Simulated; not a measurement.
W (hcp (Mg type), space group No. 194) at seven volumes, DFT-LDA with PAW potentials, shape and atoms relaxed at each. One row is withheld.

| V (Å³/atom) | P (GPa) |
|---|---|
| 14.317 | 35.00 |
| 14.788 | 21.50 |
| 15.260 | 9.89 |
| 15.732 | 0.00 |
| 16.204 | -8.44 |
| 16.676 | ? |
| 17.148 | -21.78 |

Question: Fit the shown pressures and predict the withheld one.

Answer: P = (3/2)B₀(x^(7/2) − x^(5/2))[1 + (3/4)(B′ − 4)(x − 1)] with x = (V₀/V)^(2/3). Least squares on the six rows gives V₀ = 15.733 Å³/atom, B₀ = 304 GPa, B′ = 4.26. At V = 16.676, x = 0.9619 and P = -15.64 GPa. The run itself gave -15.64 GPa.

Space group P6_3/mmc (hcp (Mg type)). The workflow started from a Materials Project entry (that database holds measured and hypothetical structures alike); the Crystallography Open Database copy checked does not list it. It is not the phase usual at ambient conditions (space group No. 229). The LDA relaxation kept the symmetry of its start; of distortions, only those at the zone centre were tested. The run is not spin-polarised. Spin–orbit coupling is left out wherever it is not named.

Potentials: the earlier of the program's two PAW sets. The files were generated under PBE; for other functionals the program regenerates the frozen cores, and for LDA and PBEsol the local potential too.
